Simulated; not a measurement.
## SnGe₂ and its competing phases

All numbers below come from an electronic-structure code, DFT PBE, scalar-relativistic, plane waves, PAW. All cells share a 420 eV cutoff and Γ-centred k meshes spaced at most about 0.3 Å⁻¹ (about 0.25 or finer for metals, 2π included). No spin polarisation.

The zero of energy is the elements' standard structures at the same level; no fitted shifts are applied. The references include grey tin.

All energies are static (0 K, no zero-point motion).

The competitors are the elements and 3 reference phases of this chemical system (from databases or known types: Sn3Ge, SnGe, SnGe2), relaxed at the same level; other known phases may be missing.

The candidate was reached from: Sn and Ge ordered on diamond sites.

```
CELL_PARAMETERS angstrom
4.29214 0.00000 0.00000
-2.14607 3.71711 0.00000
0.00000 0.00000 10.53268
ATOMIC_POSITIONS crystal
Sn 0.00000 0.00000 0.86359
Sn 0.00000 0.00000 0.13641
Ge 0.33333 0.66667 0.53631
Ge 0.66667 0.33333 0.22660
Ge 0.66667 0.33333 0.46369
Ge 0.33333 0.66667 0.77340
```

Q: Into what would it decompose?

A: Its formation energy is 0.040 eV/atom. The lowest competing mixture at this composition is this:

```
phase  space group   source  share of atoms  ΔE_f (eV/atom)
   Sn            -  element          0.3333           0.000
   Ge            -  element          0.6667         -0.0032
```

The lowest database cell of Ge (-0.0032) lies slightly below the reference, hence the non-zero entry.

The mixture lies at -0.002 eV/atom, and the candidate lies 42 meV/atom above it. The candidate matches no cell in the subsets of the Crystallography Open Database and the Materials Project at hand. That margin is within the range where metastable phases are often made. Whether it is a true minimum wasn't tested by phonons.
